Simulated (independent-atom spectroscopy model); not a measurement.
# Angle-resolved photoemission from 5.2 nm Nb₂O₅ on SrTiO₃

Simulated: angle-resolved photoelectron peak ratio of a uniform film on a substrate, with effective attenuation lengths from TPP-2M inelastic mean free paths (nominal band gaps) corrected for elastic scattering by the single-scattering albedo, Dirac-Hartree-Slater cross sections, magic-angle geometry in the dipole approximation. Angles are from the surface normal. Film Nb₂O₅ (4.45 g/cm³) on SrTiO₃ (5.12 g/cm³), photon energy 1253.6 eV, peaks Nb 3d5/2 (film) and Ti 2p3/2 (substrate).

Attenuation lengths: 1.82 nm for the film peak in the film, 1.45 nm for the substrate peak in the film and 1.37 nm in the substrate.

The ratio is R = R∞·[1 − exp(−d/(L_f cos θ))]/exp(−d/(L_s cos θ)), with L_f and L_s the first two lengths and R∞ = 1.552 the ratio of the bulk signals, which holds the third.

| emission angle (°) | film/substrate ratio |
| --- | --- |
| 0 | 52.6 |
| 10 | 55.8 |
| 20 | 66.9 |
| 30 | 93.6 |
| 40 | 163 |
| 45 | 242 |
